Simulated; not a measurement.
Input:

Input:
```yaml
crystal:
  lattice:
    - [6.7283808086, 0.0, 0.0]
    - [0.0, 6.7283808086, 0.0]
    - [0.0, 0.0, 3.5091627961]
  atoms:
    - { symbol: Nb, position: [0.5, 0.5, 0.0] }
    - { symbol: Nb, position: [0.0, 0.0, 0.0] }
    - { symbol: Nb, position: [0.6715565128, 0.1715565128, 0.5] }
    - { symbol: Nb, position: [0.3284434872, 0.8284434872, 0.5] }
    - { symbol: Nb, position: [0.8284434872, 0.6715565128, 0.5] }
    - { symbol: Nb, position: [0.1715565128, 0.3284434872, 0.5] }
    - { symbol: Si, position: [0.1273288831, 0.6273288831, 0.0] }
    - { symbol: Si, position: [0.8726711169, 0.3726711169, 0.0] }
    - { symbol: Si, position: [0.3726711169, 0.1273288831, 0.0] }
    - { symbol: Si, position: [0.6273288831, 0.8726711169, 0.0] }
kpoints:
  mp_grid: { grid: [6, 6, 12] }
hamiltonian:
  xc: r2scan
  pseudopotentials: { kind: paw }
scf:
  occupations: { method: gaussian, width: 0.05 }
relax:
  f_tol: 0.01
  max_steps: 60
  cell: { stress_tol: 0.015 }
output: { eigenvalues: true }
```

Output (shortened):

```
Pseudopotential: Nb, paw, valence charge 13
Pseudopotential: Si, paw, valence charge 4
Functional definition: r2SCAN
Crystal: 10 atoms, lattice volume = 158.864 Å³
Basis set: ecut = 500 eV, 4077 PW (Γ), exchange–correlation on 200×200×108 points (64 copies of the dense FFT grid, shifted against one another)
Bands: 57, of which v1, the nominal top of the filled ones, is band 47 counted from 1 (46 counted from 0)
Symmetry: 16 space group operations
Space group: P4/mbm (ITA 127), of the structure as read, at distance tolerance 5.4e-5 Å
k-points: 70 of 432
SCF iter   1: F=—  HF=-29945.051739 eV  |F-HF|=—  |Δ(HF+E_count)|=         —  Δρ=8.47e-3  dr2=8.40e-2  dr2_τ=1.36e-1  ethr=1.77e-3  ⟨swp⟩=6.1  Hψ=15146  notcnv=0  defer=5
preconditioner: auto → Kerker (q_TF=auto, 2.500 Å⁻¹)
SCF iter   2: F=—  HF=-29945.094189 eV  |F-HF|=—  |Δ(HF+E_count)|=   4.25e-2  Δρ=5.02e-3  dr2=2.57e-2  dr2_τ=1.83e-3  ethr=8.94e-5  ⟨swp⟩=2.0  Hψ=6673  notcnv=0  defer=257
SCF iter   3: F=—  HF=-29945.093479 eV  |F-HF|=—  |Δ(HF+E_count)|=   7.09e-4  Δρ=1.47e-3  dr2=7.48e-3  dr2_τ=1.20e-3  ethr=2.73e-5  ⟨swp⟩=2.0  Hψ=6237  notcnv=0  defer=257
SCF iter   4: F=—  HF=-29945.093001 eV  |F-HF|=—  |Δ(HF+E_count)|=   4.78e-4  Δρ=4.76e-4  dr2=3.88e-4  dr2_τ=5.99e-5  ethr=7.96e-6  ⟨swp⟩=2.0  Hψ=4682  notcnv=0  defer=257
SCF iter   5: F=—  HF=-29945.093019 eV  |F-HF|=—  |Δ(HF+E_count)|=   1.76e-5  Δρ=1.39e-4  dr2=3.09e-5  dr2_τ=1.19e-6  ethr=4.12e-7  ⟨swp⟩=2.0  Hψ=5342  notcnv=0  defer=257
SCF iter   6: F=—  HF=-29945.093023 eV  |F-HF|=—  |Δ(HF+E_count)|=   4.53e-6  Δρ=2.02e-5  dr2=6.75e-7  dr2_τ=1.75e-8  ethr=3.29e-8  ⟨swp⟩=2.0  Hψ=5450  notcnv=0  defer=257
SCF iter   7: F=-29945.093024 eV  HF=-29945.093024 eV  |F-HF|=1.97e-9  |Δ(HF+E_count)|=   1.46e-7  Δρ=4.84e-6  dr2=3.79e-8  dr2_τ=1.87e-9  ethr=1.06e-10  ⟨swp⟩=9.6  Hψ=16658  notcnv=0
SCF 1 converged in 7 iterations: F = -29945.093024 eV  dr2 = 3.79e-8
relax step   1: F+E_penalty+E_count = -29945.09302351 eV  Δ(F+E_penalty+E_count) = +0.000e0 eV  max|allowed force component| = 1.158e-2 eV/Å  Δτ_max = 0.0000 Å  P = -0.105 GPa  Ω = 158.864 Å³  (7 SCF iters, dr2 threshold 1.00e-7 eV, accepted)
Crystal: 10 atoms, lattice volume = 158.607 Å³
Basis set: ecut = 500 eV, 4053 PW (Γ), exchange–correlation on 200×200×108 points (64 copies of the dense FFT grid, shifted against one another)
iter 1 solved again at ethr=1.81e-6 eV; its pass at ethr=3.10e-3 eV (dr2=1.70e-3 eV) is discarded
SCF iter   1: F=—  HF=-29945.088300 eV  |F-HF|=—  |Δ(HF+E_count)|=         —  Δρ=8.31e-4  dr2=1.71e-3  dr2_τ=5.47e-3  ethr=1.81e-6  ⟨swp⟩=2.6  Hψ=17995  notcnv=0
preconditioner: auto → Kerker (q_TF=auto, 2.500 Å⁻¹)
SCF iter   2: F=—  HF=-29945.092548 eV  |F-HF|=—  |Δ(HF+E_count)|=   4.25e-3  Δρ=3.80e-4  dr2=1.74e-4  dr2_τ=6.84e-5  ethr=1.81e-6  ⟨swp⟩=2.0  Hψ=6880  notcnv=0
SCF iter   3: F=—  HF=-29945.092579 eV  |F-HF|=—  |Δ(HF+E_count)|=   3.18e-5  Δρ=2.32e-4  dr2=6.33e-5  dr2_τ=2.82e-6  ethr=1.86e-7  ⟨swp⟩=1.3  Hψ=4061  notcnv=0
SCF iter   4: F=—  HF=-29945.092588 eV  |F-HF|=—  |Δ(HF+E_count)|=   8.47e-6  Δρ=2.78e-5  dr2=1.51e-6  dr2_τ=4.04e-7  ethr=6.74e-8  ⟨swp⟩=2.2  Hψ=5892  notcnv=0
SCF iter   5: F=-29945.092588 eV  HF=-29945.092588 eV  |F-HF|=9.71e-9  |Δ(HF+E_count)|=   1.53e-7  Δρ=9.66e-6  dr2=1.08e-7  dr2_τ=9.52e-9  ethr=5.76e-10  ⟨swp⟩=6.0  Hψ=15358  notcnv=0
SCF 2 converged in 5 iterations: F = -29945.092588 eV  dr2 = 1.08e-7
relax step   2: F+E_penalty+E_count = -29945.09258813 eV  Δ(F+E_penalty+E_count) = +4.354e-4 eV  max|allowed force component| = 1.753e-2 eV/Å  Δτ_max = 0.0031 Å  P = +0.122 GPa  Ω = 158.607 Å³  energy of the carried Pulay correction = +1.091e-4 eV  (5 SCF …
Crystal: 10 atoms, lattice volume = 158.751 Å³
Basis set: ecut = 500 eV, 4069 PW (Γ), exchange–correlation on 200×200×108 points (64 copies of the dense FFT grid, shifted against one another)
iter 1 solved again at ethr=6.22e-7 eV; its pass at ethr=3.10e-3 eV (dr2=5.85e-4 eV) is discarded
SCF iter   1: F=—  HF=-29945.092171 eV  |F-HF|=—  |Δ(HF+E_count)|=         —  Δρ=4.92e-4  dr2=5.95e-4  dr2_τ=1.83e-3  ethr=6.22e-7  ⟨swp⟩=2.8  Hψ=17688  notcnv=0
preconditioner: auto → Kerker (q_TF=auto, 2.500 Å⁻¹)
SCF iter   2: F=—  HF=-29945.093596 eV  |F-HF|=—  |Δ(HF+E_count)|=   1.42e-3  Δρ=2.23e-4  dr2=5.91e-5  dr2_τ=2.43e-5  ethr=6.22e-7  ⟨swp⟩=2.0  Hψ=6880  notcnv=0
SCF iter   3: F=—  HF=-29945.093606 eV  |F-HF|=—  |Δ(HF+E_count)|=   1.06e-5  Δρ=1.36e-4  dr2=2.13e-5  dr2_τ=9.68e-7  ethr=6.29e-8  ⟨swp⟩=1.4  Hψ=4092  notcnv=0
SCF iter   4: F=—  HF=-29945.093612 eV  |F-HF|=—  |Δ(HF+E_count)|=   6.18e-6  Δρ=1.64e-5  dr2=5.10e-7  dr2_τ=1.45e-7  ethr=2.26e-8  ⟨swp⟩=2.2  Hψ=5878  notcnv=0
SCF iter   5: F=—  HF=-29945.093611 eV  |F-HF|=—  |Δ(HF+E_count)|=   1.15e-6  Δρ=5.57e-6  dr2=3.50e-8  dr2_τ=3.33e-9  ethr=5.43e-10  ⟨swp⟩=2.3  Hψ=6134  notcnv=0
SCF iter   6: F=—  HF=-29945.093611 eV  |F-HF|=—  |Δ(HF+E_count)|=   1.07e-8  Δρ=1.10e-6  dr2=2.54e-9  dr2_τ=2.27e-10  ethr=3.72e-11  ⟨swp⟩=2.0  Hψ=5610  notcnv=0
SCF iter   7: F=—  HF=-29945.093611 eV  |F-HF|=—  |Δ(HF+E_count)|=  4.22e-10  Δρ=2.58e-7  dr2=1.11e-10  dr2_τ=8.66e-12  ethr=2.70e-12  ⟨swp⟩=2.6  Hψ=6330  notcnv=0
SCF iter   8: F=-29945.093611 eV  HF=-29945.093611 eV  |F-HF|=7.28e-12  |Δ(HF+E_count)|=  2.91e-11  Δρ=6.65e-8  dr2=7.37e-12  dr2_τ=2.88e-13  ethr=1.00e-12  ⟨swp⟩=5.7  Hψ=16225  notcnv=0
SCF 3 converged in 8 iterations: F = -29945.093611 eV  dr2 = 7.37e-12
relax step   3: F+E_penalty+E_count = -29945.09361116 eV  Δ(F+E_penalty+E_count) = -5.877e-4 eV  max|allowed force component| = 1.077e-3 eV/Å  Δτ_max = 0.0013 Å  P = -0.004 GPa  Ω = 158.751 Å³  energy of the carried Pulay correction = +4.788e-5 eV  (8 SCF iters, accepted)
Crystal: 10 atoms, lattice volume = 158.751 Å³
iter 1 solved again at ethr=2.19e-7 eV; its pass at ethr=3.10e-3 eV (dr2=2.06e-4 eV) is discarded
SCF iter   1: F=—  HF=-29945.093562 eV  |F-HF|=—  |Δ(HF+E_count)|=         —  Δρ=5.75e-6  dr2=5.29e-9  dr2_τ=5.83e-8  ethr=2.19e-7  ⟨swp⟩=3.1  Hψ=24534  notcnv=0
preconditioner: auto → Kerker (q_TF=auto, 2.500 Å⁻¹)
SCF iter   2: F=—  HF=-29945.093561 eV  |F-HF|=—  |Δ(HF+E_count)|=   1.08e-6  Δρ=3.10e-6  dr2=1.58e-9  dr2_τ=2.62e-9  ethr=5.63e-12  ⟨swp⟩=3.5  Hψ=10415  notcnv=0
SCF iter   3: F=—  HF=-29945.093561 eV  |F-HF|=—  |Δ(HF+E_count)|=   7.80e-9  Δρ=3.59e-7  dr2=6.03e-11  dr2_τ=2.82e-10  ethr=1.68e-12  ⟨swp⟩=2.0  Hψ=6970  notcnv=0
SCF iter   4: F=—  HF=-29945.093561 eV  |F-HF|=—  |Δ(HF+E_count)|=  6.55e-11  Δρ=1.26e-7  dr2=9.84e-12  dr2_τ=8.83e-12  ethr=1.00e-12  ⟨swp⟩=7.2  Hψ=17667  notcnv=0
SCF iter   5: F=-29945.093561 eV  HF=-29945.093561 eV  |F-HF|=7.28e-12  |Δ(HF+E_count)|=  7.28e-12  Δρ=4.78e-8  dr2=2.50e-12  dr2_τ=1.05e-12  ethr=1.00e-12  ⟨swp⟩=5.0  Hψ=15254  notcnv=0
SCF 4 converged in 5 iterations: F = -29945.093561 eV  dr2 = 2.50e-12
relax step   4: F+E_penalty+E_count = -29945.09356076 eV  Δ(F+E_penalty+E_count) = +5.041e-5 eV  max|allowed force component| = 1.077e-3 eV/Å  Δτ_max = 0.0000 Å  P = -0.004 GPa  Ω = 158.751 Å³  stress off target by 5.08e-3 GPa  SCF on the basis re-selected at …
basis re-selected at this cell: Δ(F+E_penalty+E_count) = +5.041e-5 eV, ΔP =  0.000 GPa vs the last step
the relaxation is at rest under the 16 symmetry operations that the run kept from its start: a minimum is not shown …
SCF converged after 5 iterations
Stability not checked: this state was not tested for a lower state beside it, because too few of the mixer's solves of this state at the end of the SCF gave a …
Free energy (F): -29945.093561 eV
Harris-Foulkes:  -29945.093561 eV  (|F-HF|=7.28e-12)
Internal energy: -29945.084744 eV  (E = F + TS)
E sigma→0 (E₀):  -29945.089153 eV
Entropy (-TS):   -0.008816 eV (-0.882 meV/atom)
Fermi energy:    16.490169 eV
--- Per-component energies (eV) ---
  E_band       = -486.052233
  E_kinetic    = 2535.022998
  E_local      = -4770.121233  (includes V_loc(G=0)·N_el)
  E_nonlocal   = 810.972179
  E_hartree    = 1564.243514
  E_xc         = -1232.641803
  E_vxc        = -1630.985372  (∫ρ·V_xc dr)
  E_paw        = -20618.094334  (= ΣΔE_a)
  E_vpaw       = -656.383276  (= ΣTr[D̂ρ^β])
  E_aug_tail   = 0.000040  (compensation charges beyond the density's cutoff)
  E_vtau       = 96.955370  (kinetic-family band-sum trace: ∫τ·v_τ [+ j·A + Jᵃ·Aᵃ] dr)
  E_ewald      = -8233.005788
  E_core_change = -1.460316  (= ΣΔE_core)
  E_smearing   = -0.008816  (= −TS)
  E_closure    = 0.000000  (closes the sum)
  Σ components = -29945.093561   (vs F -29945.093561, Δ=0.00e0)
  [band-id]    e_kinetic+e_local+e_nonlocal+2·e_hartree+e_vxc+e_vpaw+e_augmentation_tail+e_vtau = -486.052267   (vs E_band -486.052233, Δ=-3.47e-5)
--- Forces (eV/Å), atoms counted from 1 ---
  atom   1  Nb     0.00000000     0.00000000     0.00000000
  atom   2  Nb     0.00000000     0.00000000     0.00000000
  atom   3  Nb    -0.00047328    -0.00047328     0.00000000
  atom   4  Nb     0.00047328     0.00047328     0.00000000
  atom   5  Nb     0.00047328    -0.00047328     0.00000000
  atom   6  Nb    -0.00047328     0.00047328     0.00000000
  atom   7  Si    -0.00107705    -0.00107705     0.00000000
  atom   8  Si     0.00107705     0.00107705     0.00000000
  atom   9  Si     0.00107705    -0.00107705     0.00000000
  atom  10  Si    -0.00107705     0.00107705     0.00000000
  max |Σ_I F_I| component: 2.08e-17 eV/Å
--- Stress (GPa, compression-positive) ---
       -0.003374       0.000000       0.000000
        0.000000      -0.003374       0.000000
        0.000000       0.000000      -0.005081
  P = ⅓ Tr σ = -0.0039 GPa (-0.039 kbar)
--- Band table (eV; the first three rows and the last of 70) ---
  k-point 0: bands = ["-40.4894", "-40.4429", "-40.4395", "-40.4395", "-40.2598", "-40.2318", "-16.1272", "-16.1272", "-16.0843", "-15.9256", "-15.9255", "-15.8625", "-15.8625", "-15.8170", "-15.8071", "-15.8045", "-15.8045", "-15.6872", "-15.6481", …
  k-point 1: bands = ["-40.4871", "-40.4421", "-40.4388", "-40.4388", "-40.2592", "-40.2329", "-16.1155", "-16.1155", "-16.0818", "-15.9432", "-15.9155", "-15.8915", "-15.8915", "-15.8416", "-15.8192", "-15.8068", "-15.8068", "-15.6860", "-15.6249", …
  k-point 2: bands = ["-40.4804", "-40.4402", "-40.4368", "-40.4368", "-40.2574", "-40.2359", "-16.0830", "-16.0830", "-16.0748", "-15.9672", "-15.9588", "-15.9588", "-15.9126", "-15.9008", "-15.8523", "-15.8025", "-15.8025", "-15.6826", "-15.5824", …
  k-point 69: bands = ["-40.4414", "-40.4414", "-40.4287", "-40.4287", "-40.2503", "-40.2503", "-16.2036", "-16.2036", "-15.9978", "-15.9978", "-15.9801", "-15.9801", "-15.9748", "-15.9748", "-15.7716", "-15.7716", "-15.7348", "-15.7348", "-15.7029", …
--- Relaxed structure (3 steps of the walk, 2 accepted, 1 SCFs on fresh bases) ---
  F+E_penalty+E_count = -29945.09356076 eV   max|allowed force component| = 1.077e-3 eV/Å   (the final SCF, on the basis selected at the relaxed cell)
  cell:  # Å, volume = 158.7510 Å³
    - [6.7324854595870125, 0.0, 0.0]
    - [0.0, 6.7324854595870125, 0.0]
    - [0.0, 0.0, 3.5023985171841727]
  atoms:
    - { symbol: Nb, position: [0.5, 0.5, 0.0] }
    - { symbol: Nb, position: [0.0, 0.0, 0.0] }
    - { symbol: Nb, position: [0.671695356167022, 0.17169535616702203, 0.5000000000000001] }
    - { symbol: Nb, position: [0.32830464383297786, 0.8283046438329781, 0.5000000000000001] }
    - { symbol: Nb, position: [0.8283046438329781, 0.671695356167022, 0.5000000000000001] }
    - { symbol: Nb, position: [0.17169535616702203, 0.32830464383297786, 0.5000000000000001] }
    - { symbol: Si, position: [0.1272377763815648, 0.6272377763815647, 0.0] }
    - { symbol: Si, position: [0.8727622236184351, 0.3727622236184352, 0.0] }
    - { symbol: Si, position: [0.3727622236184352, 0.1272377763815648, 0.0] }
    - { symbol: Si, position: [0.6272377763815647, 0.8727622236184351, 0.0] }
```

Cost: around 5 core-minutes (rough) on shared cores.

The workflow started from a Materials Project entry (that database holds measured and hypothetical structures alike); the Crystallography Open Database copy checked does not list it. Whether it is the stable phase at ambient conditions was not checked. Symmetry was held in the r²SCAN relaxation; whether a distortion lowers the energy is not shown. The run is not spin-polarised. Spin–orbit coupling is left out wherever it is not named.

Potentials: the later of the program's two PAW sets.

The program is a plane-wave DFT code.
